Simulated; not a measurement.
AgI in space group P4/nmm (No. 129; Ag on 2a, I on 2c) at seven volumes, DFT-LDA with PAW potentials, shape and atoms relaxed at each. One row is withheld.

```json
[
 {"V (Å³/atom)": "25.834", "P (GPa)": "2.93", "gap on the k-mesh (eV)": "0.83"},
 {"V (Å³/atom)": "26.686", "P (GPa)": "1.67", "gap on the k-mesh (eV)": "0.90"},
 {"V (Å³/atom)": "27.538", "P (GPa)": "?", "gap on the k-mesh (eV)": "?"},
 {"V (Å³/atom)": "28.389", "P (GPa)": "0.00", "gap on the k-mesh (eV)": "1.03"},
 {"V (Å³/atom)": "29.241", "P (GPa)": "-0.49", "gap on the k-mesh (eV)": "1.09"},
 {"V (Å³/atom)": "30.093", "P (GPa)": "-0.82", "gap on the k-mesh (eV)": "1.16"},
 {"V (Å³/atom)": "30.944", "P (GPa)": "-1.01", "gap on the k-mesh (eV)": "1.22"}
]
```

Task: Fit the shown pressures and predict the withheld one.

Result: Third-order Birch–Murnaghan: P = (3/2)B₀(x^(7/2) − x^(5/2))[1 + (3/4)(B′ − 4)(x − 1)] with x = (V₀/V)^(2/3). Least squares on the six rows gives V₀ = 28.396 Å³/atom, B₀ = 19.43 GPa, B′ = 10.63. At V = 27.538, x = 1.0207 and P = 0.70 GPa. The run itself gave 0.68 GPa.

Task: Do the same for the gap.

Result: A parabola in y = ln(V/V₀) gives E_g = 1.03 + (2.2)y + (1)y² eV; at y = -0.0307 that is 0.96 eV. The run gave 0.96 eV.

The workflow started from a Materials Project entry (that database holds measured and hypothetical structures alike); the Crystallography Open Database copy checked does not list it. It is not the phase usual at ambient conditions (space group No. 186, 216). The LDA relaxation kept the symmetry of its start; whether a distortion lowers the energy is not shown. No spin polarisation was allowed. A crystal of weakly bound layers computed without a dispersion correction: the cell and the soft elastic constants depend strongly on that. Spin–orbit coupling is left out wherever it is not named.

Potentials: the later of the program's two PAW sets.
